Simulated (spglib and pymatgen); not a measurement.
## KYTe$_{2}$ in R-3m

```cif
data_K3Te6Y3
_chemical_formula_sum 'K3 Y3 Te6'
_space_group_name_H-M_alt 'R-3m :H'
_space_group_IT_number 166
_space_group_name_Hall '-R 3 2"'
_cell_length_a 4.49536
_cell_length_b 4.49536
_cell_length_c 24.50107
_cell_angle_alpha 90.000
_cell_angle_beta 90.000
_cell_angle_gamma 120.000
loop_
_atom_site_label
_atom_site_type_symbol
_atom_site_symmetry_multiplicity
_atom_site_Wyckoff_symbol
_atom_site_fract_x
_atom_site_fract_y
_atom_site_fract_z
_atom_site_occupancy
K1 K 3 b 0.00000 0.00000 0.50000 1
Y1 Y 3 a 0.00000 0.00000 0.00000 1
Te1 Te 6 c 0.00000 0.00000 0.26334 1
```

Task: How many optical modes are there at Γ, of which symmetry, and which show in IR and Raman spectra?

Result: Point group -3m, 4 atoms in the primitive cell, 12 modes. Γ = A1g + Eg + 3A2u + 3Eu. Acoustic: A2u + Eu. IR active: 2A2u + 2Eu. Raman active: A1g + Eg. Silent: none. (Labels as in phonopy's character tables, standard setting.)

Structure: Materials Project mp-16763, relaxed with DFT. By spglib and pymatgen, symprec 0.01 Å.
